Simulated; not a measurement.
Migration of Li in Be

These are results of DFT PBE, scalar-relativistic, plane waves, PAW, not measurements. (420 eV cutoff, 4×4×4 k-mesh, shifted by half a step, Gaussian smearing of 0.10 eV, no spin polarisation)

Host crystal, relaxed:

```
CELL_PARAMETERS angstrom
2.26526 0.00000 0.00000
-1.13263 1.96177 0.00000
0.00000 0.00000 3.56087
ATOMIC_POSITIONS crystal
Be 0.33333 0.66667 0.75000
Be 0.66667 0.33333 0.25000
```

In a supercell of 32 host sites, Li trades places with a neighbouring Be vacancy, moving 1.90 Å between the relaxed ends. Climbing-image nudged elastic band at fixed cell with images 0 (start) to 6 (end), the path measured over all atoms, converged to 0.05 eV/Å; the order of the saddle wasn't checked, and the small cell leaves errors of about a tenth of an eV.

Supercell rows in host cell vectors: -3 -1 1; 3 1 1; 1 3 -1. Li was set at (0.333, 0.667, 0.750) of the host cell.

At the relaxed start Li has 2 Be at 2.24 Å, 1 Be at 2.27 Å, 2 Be at 2.30 Å, 2 Be at 2.31 Å, 1 Be at 2.34 Å, 1 Be at 2.35 Å, 1 Be at 2.36 Å, 1 Be at 2.39 Å.

**Question.** What barrier does the band give, and what surrounds the atom at the top?

**Answer.** 0.35 eV at image 3, where Li has 2 Be at 2.14 Å, 2 Be at 2.17 Å, 2 Be at 2.49 Å, 2 Be at 2.50 Å, 2 Be at 2.73 Å.

Cost: 1 run of about 19 core-minutes, on Arm Neoverse V1 (shared hosts).